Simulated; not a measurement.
An input:

Input:
```yaml
crystal:
  lattice:
    - [5.1505, 0.0, 0.0]
    - [0.0, 5.2116, 0.0]
    - [-0.852884, 0.0, 5.248454]
  atoms:
    - { symbol: Zr, position: [0.2754, 0.0395, 0.2083] }
    - { symbol: Zr, position: [0.7246, 0.5395, 0.2917] }
    - { symbol: Zr, position: [0.7246, 0.9605, 0.7917] }
    - { symbol: Zr, position: [0.2754, 0.4605, 0.7083] }
    - { symbol: O, position: [0.07, 0.3317, 0.3447] }
    - { symbol: O, position: [0.93, 0.8317, 0.1553] }
    - { symbol: O, position: [0.93, 0.6683, 0.6553] }
    - { symbol: O, position: [0.07, 0.1683, 0.8447] }
    - { symbol: O, position: [0.4496, 0.7569, 0.4792] }
    - { symbol: O, position: [0.5504, 0.2569, 0.0208] }
    - { symbol: O, position: [0.5504, 0.2431, 0.5208] }
    - { symbol: O, position: [0.4496, 0.7431, 0.9792] }
kpoints:
  mp_grid: { grid: [5, 5, 5] }
basis: { xc_grid: 2 }
hamiltonian:
  xc: lda
  pseudopotentials: { kind: paw }
scf:
  occupations: { method: gaussian, width: 0.05 }
relax:
  f_tol: 0.02
  max_steps: 150
  cell: {}
output: { eigenvalues: true }
```

Q: How many symmetry operations and irreducible k-points will the run report?

A: 4 operations, 39 of 125 k-points.

Q: With a cutoff of 420 eV, how many plane waves at Γ?

A: 2755.

It took roughly 4 core-minutes on shared server cores.

Space group P2_1/c. Symmetry was held in the LDA relaxation. No spin polarisation was allowed.

Potentials: the later of the program's two PAW sets.

The program is a plane-wave DFT code.
